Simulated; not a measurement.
Rb$_{2}$AgRhF$_{6}$ in space group Fm-3m (No. 225; Rb on 8c, Ag on 4b, Rh on 4a, F on 24e) under volume change, r²SCAN in a plane-wave PAW code, atoms relaxed at each volume in a fixed cubic cell.

```json
[
 {"V (Å³/atom)": "14.861", "E − E(relaxed) (meV/atom)": "29.3", "P (GPa)": "7.12", "gap on the k-mesh (eV)": "2.15"},
 {"V (Å³/atom)": "15.351", "E − E(relaxed) (meV/atom)": "12.1", "P (GPa)": "4.26", "gap on the k-mesh (eV)": "2.11"},
 {"V (Å³/atom)": "15.841", "E − E(relaxed) (meV/atom)": "2.8", "P (GPa)": "1.91", "gap on the k-mesh (eV)": "2.06"},
 {"V (Å³/atom)": "16.331", "E − E(relaxed) (meV/atom)": "0.0", "P (GPa)": "0.00", "gap on the k-mesh (eV)": "2.02"},
 {"V (Å³/atom)": "16.821", "E − E(relaxed) (meV/atom)": "2.4", "P (GPa)": "-1.54", "gap on the k-mesh (eV)": "1.98"},
 {"V (Å³/atom)": "17.311", "E − E(relaxed) (meV/atom)": "9.1", "P (GPa)": "-2.76", "gap on the k-mesh (eV)": "1.95"},
 {"V (Å³/atom)": "17.801", "E − E(relaxed) (meV/atom)": "19.2", "P (GPa)": "-3.78", "gap on the k-mesh (eV)": "1.90"}
]
```

**Question.** What does a third-order Birch–Murnaghan fit give for V₀, B₀ and B′?

**Answer.** V₀ = 16.33 Å³/atom, B₀ = 56.9 GPa, B′ = 6.0.

**Question.** How does the gap respond to pressure near equilibrium?

**Answer.** dE_g/d ln V ≈ -1.4 eV, so dE_g/dP = −(dE_g/d ln V)/B₀ ≈ 24 meV/GPa (for the gap sampled on this mesh).

The first step of the workflow began from a Materials Project structure, measured or hypothetical; the Crystallography Open Database copy checked does not list it. Whether it is the stable phase at ambient conditions was not checked. Symmetry was held in the r²SCAN relaxation; whether a distortion lowers the energy is not shown. No spin polarisation was allowed. Spin–orbit coupling is left out wherever it is not named.

Potentials: the later of the program's two PAW sets.
